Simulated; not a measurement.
Ga2PN:
```xyz
4
Lattice="3.5148 0.0000 0.0000 -1.7574 3.0439 0.0000 0.0000 0.0000 5.8341" Properties=species:S:1:pos:R:3 pbc="T T T"
Ga     0.0000     0.0000     2.7289
Ga     1.7574     1.0146     0.2211
P      0.0000     0.0000     5.0810
N      1.7574     1.0146     2.1787
```

Relaxed with r²SCAN. Special points in fractions of this cell's reciprocal vectors: Γ (0.000, 0.000, 0.000); M (0.500, 0.000, 0.000); K (0.333, 0.333, 0.000); A (0.000, 0.000, 0.500); L (0.500, 0.000, 0.500); H (0.333, 0.333, 0.500).

### Question
List the band energies nearest the Fermi level at these points for r²SCAN (plane waves, PAW).

### Answer
In eV from the Fermi level; about four levels below and three above (degenerate sets whole), none deeper than 8.9 eV; points with the same levels are listed once.

```csv
k,below,above
Γ,-2.91 -2.91 -1.58 -0.90,0.10 0.10 4.40
M,-5.41 -4.14 -3.55 -1.58,1.72 3.14 3.54
K,-6.12 -4.39 -4.09 -3.81,2.33 3.98 4.94
A,-2.84 -2.84 -0.05 -0.05,1.04 3.65 5.28
L,-3.93 -3.65 -2.85 -1.99,1.28 2.68 3.48
H,-5.59 -4.72 -3.28 -2.29,2.69 3.48 3.77
```

Space group P3m1. The start of the workflow was typed in or built on a structure type; neither database checked (COD, Materials Project) lists it. Its standing as an ambient phase is unchecked. The r²SCAN relaxation kept the symmetry of its start; whether a distortion lowers the energy is not shown. Spin–orbit coupling is left out wherever it is not named.

Potentials: the earlier of the program's two PAW sets. The files were generated under PBE; for other functionals the program regenerates the frozen cores, and for LDA and PBEsol the local potential too.
